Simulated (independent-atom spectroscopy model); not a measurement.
## X-ray reflectivity of MgF₂ / InP

Calculated: specular X-ray reflectivity by Parratt recursion with Névot-Croce roughness and Henke factors; no beam divergence or background; θ is the grazing angle of incidence, not 2θ. Photon energy 8047.8 eV; layers from the top.

| layer | density (g/cm³) | thickness (nm) | roughness of its top (nm) |
| --- | --- | --- | --- |
| MgF₂ | 2.76 | 7.98 | 0.8 |
| InP | 4.81 | substrate | 0.17 |

| θ (°) | log₁₀ R |
| --- | --- |
| 0.1 | -0.01 |
| 0.15 | -0.01 |
| 0.2 | -0.02 |
| 0.25 | -0.06 |
| 0.3 | -0.47 |
| 0.35 | -2.13 |
| 0.4 | -3.15 |
| 0.45 | -2.38 |
| 0.5 | -2.25 |
| 0.55 | -2.28 |
| 0.6 | -2.40 |
| 0.65 | -2.59 |
| 0.7 | -2.85 |
| 0.75 | -3.21 |
| 0.8 | -3.72 |
| 0.85 | -4.68 |
| 0.9 | -5.18 |
| 0.95 | -4.24 |
| 1 | -3.94 |
| 1.05 | -3.83 |
| 1.1 | -3.83 |
| 1.15 | -3.90 |
| 1.2 | -4.05 |
| 1.25 | -4.26 |
| 1.3 | -4.56 |
| 1.35 | -4.94 |
| 1.4 | -5.30 |
| 1.45 | -5.28 |
| 1.5 | -5.06 |
| 1.55 | -4.91 |
| 1.6 | -4.85 |
| 1.65 | -4.85 |
| 1.7 | -4.91 |
| 1.75 | -5.01 |
| 1.8 | -5.15 |
| 1.85 | -5.31 |
| 1.9 | -5.45 |
| 1.95 | -5.54 |
| 2 | -5.56 |
| 2.05 | -5.55 |

The reflectivity stays below one half from 0.3° on. Away from its ends the grid shows 3 minima deeper than 0.02 in log₁₀ R, and log₁₀ R is -5.5 at 2.05°.
